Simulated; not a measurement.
## LaTaO4 and its competing phases

Method: DFT PBE, scalar-relativistic, plane waves, PAW. All cells share a 420 eV cutoff and Γ-centred k meshes spaced at most about 0.3 Å⁻¹ (about 0.25 or finer for metals, 2π included). No spin polarisation.

Formation energies are uncorrected and refer to the elements' standard structures at the same level (O₂ as a molecule).

These are static total energies at zero pressure. Spin–orbit coupling, which can matter for Ta, is left out.

The competitors are the elements and 13 reference phases of this chemical system (from databases or known types, among them La2O3, La3TaO7, LaO, LaO2, LaTa7O19, LaTaO4, Ta2O3, Ta2O5), relaxed at the same level; some compounds that the Crystallography Open Database lists (LaTa3O9, Ta2O, Ta3O8) aren't among them, so the margin is a lower bound.

The candidate was reached from: random cell.

```
La Ta O
1.0
     3.32455    0.00000    0.00000
     0.00000    3.32455    0.00000
     0.00000    0.00000    8.49467
La Ta O
1 1 4
Direct
  0.50000 0.50000 0.00000
  0.50000 0.50000 0.50000
  0.50000 0.50000 0.71779
  0.50000 0.50000 0.28221
  0.00000 0.00000 0.50000
  0.00000 0.00000 0.00000
```

Problem. Is it stable, and against what?

Solution. Not the lowest form: another structure of the same formula lies lower. Its formation energy is -2.384 eV/atom. The lowest competing phase at this composition is this:

```tsv
phase	space group	source	share of atoms	ΔE_f (eV/atom)
LaTaO4	P2_1/c (No. 14)	COD	1.0000	-3.234
```

The candidate lies 0.85 eV/atom above this phase. Its margin to the true hull is at least that. The candidate matches no cell in the subsets of the Crystallography Open Database and the Materials Project at hand. The margin is far too high for a likely synthesis.
